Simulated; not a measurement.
Input file for the program:

Input:
```yaml
crystal:
  lattice:
    - [1.635455786, -5.01114251, 0.0]
    - [1.635455786, 5.01114251, 0.0]
    - [0.0, 0.0, 4.0374234429]
  atoms:
    - { symbol: Zr, position: [0.6379863012, 0.3620136988, 0.25] }
    - { symbol: Zr, position: [0.3620136988, 0.6379863012, 0.75] }
    - { symbol: Ni, position: [0.9168590839, 0.0831409161, 0.25] }
    - { symbol: Ni, position: [0.0831409161, 0.9168590839, 0.75] }
kpoints:
  mp_grid: { grid: [13, 13, 10] }
hamiltonian:
  xc: r2scan
  pseudopotentials: { kind: paw }
scf:
  occupations: { method: gaussian, width: 0.1 }
relax:
  f_tol: 0.01
  max_steps: 60
  cell: { stress_tol: 0.015 }
output: { eigenvalues: true }
```

Output (shortened):

```
Pseudopotential: Zr, paw, valence charge 12
Pseudopotential: Ni, paw, valence charge 18
Functional definition: r2SCAN
Crystal: 4 atoms, lattice volume = 66.177 Å³
Basis set: ecut = 500 eV, 1669 PW (Γ), exchange–correlation on 160×160×120 points (64 copies of the dense FFT grid, shifted against one another)
Bands: 36, of which v1, the nominal top of the filled ones, is band 30 counted from 1 (29 counted from 0)
Symmetry: 8 space group operations
Space group: Cmcm (ITA 63), of the structure as read, at distance tolerance 4.0e-5 Å
k-points: 294 of 1690
SCF 1 converged in 10 iterations: F = -20082.482035 eV  dr2 = 2.34e-8
relax step   1: F+E_penalty+E_count = -20082.48203506 eV  Δ(F+E_penalty+E_count) = +0.000e0 eV  max|allowed force component| = 1.310e-2 eV/Å  Δτ_max = 0.0000 Å  P = +0.013 GPa  Ω = 66.177 Å³  (10 SCF iters, dr2 threshold 1.00e-7 eV, accepted)
Crystal: 4 atoms, lattice volume = 66.103 Å³
SCF 2 converged in 8 iterations: F = -20082.481979 eV  dr2 = 1.21e-8
relax step   2: F+E_penalty+E_count = -20082.48197883 eV  Δ(F+E_penalty+E_count) = +5.623e-5 eV  max|allowed force component| = 5.342e-2 eV/Å  Δτ_max = 0.0050 Å  P = +0.093 GPa  Ω = 66.103 Å³  energy of the carried Pulay correction = +6.114e-5 eV  (8 SCF …
Crystal: 4 atoms, lattice volume = 66.175 Å³
SCF 3 converged in 12 iterations: F = -20082.482197 eV  dr2 = 5.25e-13
relax step   3: F+E_penalty+E_count = -20082.48219660 eV  Δ(F+E_penalty+E_count) = -1.615e-4 eV  max|allowed force component| = 3.231e-3 eV/Å  Δτ_max = 0.0011 Å  P = -0.012 GPa  Ω = 66.175 Å³  energy of the carried Pulay correction = +1.770e-6 eV  (12 SCF iters, accepted)
Crystal: 4 atoms, lattice volume = 66.161 Å³
SCF 4 converged in 7 iterations: F = -20082.482220 eV  dr2 = 1.04e-9
relax step   4: F+E_penalty+E_count = -20082.48222021 eV  Δ(F+E_penalty+E_count) = -2.361e-5 eV  max|allowed force component| = 7.196e-4 eV/Å  Δτ_max = 0.0002 Å  P = +0.018 GPa  Ω = 66.161 Å³  energy of the carried Pulay correction = +1.326e-5 eV  (7 SCF …
Crystal: 4 atoms, lattice volume = 66.167 Å³
SCF 5 converged in 6 iterations: F = -20082.482217 eV  dr2 = 1.08e-9
relax step   5: F+E_penalty+E_count = -20082.48221678 eV  Δ(F+E_penalty+E_count) = +3.430e-6 eV  max|allowed force component| = 3.269e-4 eV/Å  Δτ_max = 0.0001 Å  P = +0.002 GPa  Ω = 66.167 Å³  energy of the carried Pulay correction = +8.318e-6 eV  (6 SCF …
Crystal: 4 atoms, lattice volume = 66.167 Å³
SCF 6 converged in 8 iterations: F = -20082.482206 eV  dr2 = 1.02e-13
relax step   6: F+E_penalty+E_count = -20082.48220576 eV  Δ(F+E_penalty+E_count) = +1.102e-5 eV  max|allowed force component| = 3.328e-4 eV/Å  Δτ_max = 0.0000 Å  P = +0.002 GPa  Ω = 66.167 Å³  stress off target by 2.59e-3 GPa  SCF on the basis re-selected at …
SCF converged after 8 iterations
Free energy (F): -20082.482206 eV
Harris-Foulkes:  -20082.482206 eV  (|F-HF|=3.64e-12)
Internal energy: -20082.473711 eV  (E = F + TS)
E sigma→0 (E₀):  -20082.477959 eV
Entropy (-TS):   -0.008494 eV (-2.124 meV/atom)
Fermi energy:    15.860323 eV
--- Per-component energies (eV) ---
  E_band       = -876.292779
  E_kinetic    = 1232.894754
  E_local      = -9836.816982  (includes V_loc(G=0)·N_el)
  E_nonlocal   = 1432.403692
  E_hartree    = 4094.771200
  E_xc         = -470.507702
  E_vxc        = -659.251184  (∫ρ·V_xc dr)
  E_paw        = -9227.109334  (= ΣΔE_a)
  E_vpaw       = -1278.083620  (= ΣTr[D̂ρ^β])
  E_aug_tail   = 0.000487  (compensation charges beyond the density's cutoff)
  E_vtau       = 43.017641  (kinetic-family band-sum trace: ∫τ·v_τ [+ j·A + Jᵃ·Aᵃ] dr)
  E_ewald      = -7307.180205
  E_core_change = -0.929620  (= ΣΔE_core)
  E_smearing   = -0.008494  (= −TS)
  E_closure    =  0.000000  (closes the sum)
  Σ components = -20082.482206   (vs F -20082.482206, Δ=0.00e0)
--- Forces (eV/Å), atoms counted from 1 ---
  atom   1  Zr     0.00000000     0.00010686     0.00000000
  atom   2  Zr     0.00000000    -0.00010686     0.00000000
  atom   3  Ni     0.00000000     0.00033279     0.00000000
  atom   4  Ni     0.00000000    -0.00033279     0.00000000
  max |Σ_I F_I| component: 0.00e0 eV/Å
--- Stress (GPa, compression-positive) ---
        0.002192       0.000000       0.000000
        0.000000       0.002588       0.000000
        0.000000       0.000000       0.001632
  P = ⅓ Tr σ = 0.0021 GPa (0.021 kbar)
--- Band table (eV; the first three rows and the last of 294) ---
  k-point 0: bands = ["-91.2546", "-91.2487", "-50.2277", "-50.1891", "-50.1544", "-50.1479", "-50.1371", "-50.1129", "-34.6563", "-34.5893", "-12.1563", "-12.0977", "-11.8575", "-11.7979", "-11.7586", "-11.7394", "8.4071", "11.4878", "11.9598", "12.2864", …
  k-point 1: bands = ["-91.2545", "-91.2489", "-50.2271", "-50.1907", "-50.1542", "-50.1480", "-50.1359", "-50.1132", "-34.6542", "-34.5905", "-12.1466", "-12.0995", "-11.8704", "-11.7966", "-11.7674", "-11.7411", "8.5345", "11.5199", "11.9362", "12.3415", …
  k-point 2: bands = ["-91.2540", "-91.2493", "-50.2253", "-50.1949", "-50.1538", "-50.1485", "-50.1327", "-50.1141", "-34.6485", "-34.5943", "-12.1189", "-12.1025", "-11.9054", "-11.7932", "-11.7931", "-11.7458", "8.9052", "11.5821", "11.9526", "12.4898", …
  k-point 293: bands = ["-91.2517", "-91.2517", "-50.2129", "-50.2129", "-50.1511", "-50.1511", "-50.1209", "-50.1209", "-34.6181", "-34.6181", "-12.2165", "-12.2165", "-11.7931", "-11.7931", "-11.7704", "-11.7704", "11.5907", "11.5907", "12.4500", "12.4500", …
--- Relaxed structure (5 steps of the walk, 4 accepted, 1 SCFs on fresh bases) ---
  F+E_penalty+E_count = -20082.48220576 eV   max|allowed force component| = 3.328e-4 eV/Å   (the final SCF, on the basis selected at the relaxed cell)
  cell:  # Å, volume = 66.1673 Å³
    - [1.6316053240847337, -5.014044329029342, -6.134982801902026e-19]
    - [1.6316053240847337, 5.014044329029342, 6.134982801901999e-19]
    - [0.0, 4.942889438238608e-19, 4.043989796635717]
  atoms:
    - { symbol: Zr, position: [0.6380693049599678, 0.3619306950400324, 0.25] }
    - { symbol: Zr, position: [0.3619306950400324, 0.6380693049599678, 0.7500000000000001] }
    - { symbol: Ni, position: [0.9169334042054403, 0.08306659579455988, 0.25] }
    - { symbol: Ni, position: [0.08306659579455988, 0.9169334042054403, 0.7500000000000001] }
```

Cost: roughly 9 core-minutes on shared cores.

The first step of the workflow began from a Materials Project structure, measured or hypothetical; the Crystallography Open Database files this formula in space group No. 63, but the cells were not matched. Whether it is the stable phase at ambient conditions was not checked. The r²SCAN relaxation kept the symmetry of its start; its stability against distortions is not shown here. The run is not spin-polarised. Spin–orbit coupling is left out wherever it is not named.

Potentials: the later of the program's two PAW sets.

The program is a plane-wave DFT code.
